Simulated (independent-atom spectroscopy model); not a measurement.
# X-ray reflectivity of Cr / InP / Si

Simulated: specular X-ray reflectivity by Parratt recursion with Névot-Croce roughness and Henke factors; no beam divergence or background; θ is the grazing angle of incidence, not 2θ. Photon energy 6930.3 eV; layers from the top.

| layer | density (g/cm³) | thickness (nm) | roughness of its top (nm) |
| --- | --- | --- | --- |
| Cr | 6.48 | 47.5 | 0.68 |
| InP | 4.31 | 15.7 | 0.46 |
| Si | 2.33 | substrate | 0.19 |

```csv
θ (°),log₁₀ R
0.07,-0.02
0.09,-0.03
0.11,-0.03
0.13,-0.04
0.15,-0.05
0.17,-0.05
0.19,-0.06
0.21,-0.07
0.23,-0.08
0.25,-0.09
0.27,-0.11
0.29,-0.12
0.31,-0.14
0.33,-0.16
0.35,-0.20
0.37,-0.25
0.39,-0.34
0.41,-0.50
0.43,-0.68
0.45,-0.89
0.47,-1.02
0.49,-1.12
0.51,-1.34
0.53,-1.39
0.55,-1.44
0.57,-1.60
0.59,-1.73
0.61,-1.79
0.63,-1.79
0.65,-1.85
0.67,-2.10
0.69,-2.19
0.71,-2.01
0.73,-2.07
0.75,-2.42
0.77,-2.49
0.79,-2.28
0.81,-2.33
0.83,-2.57
0.85,-2.68
0.87,-2.65
0.89,-2.67
0.91,-2.65
0.93,-2.70
0.95,-2.96
0.97,-3.12
0.99,-2.82
1.01,-2.74
1.03,-3.02
1.05,-3.52
1.07,-3.14
1.09,-2.94
1.11,-3.10
1.13,-3.46
1.15,-3.46
1.17,-3.35
1.19,-3.39
1.21,-3.39
1.23,-3.39
1.25,-3.65
```

The reflectivity stays below one half from 0.39° on. Away from its ends the grid shows 6 minima deeper than 0.02 in log₁₀ R, and log₁₀ R is -3.6 at 1.25°.
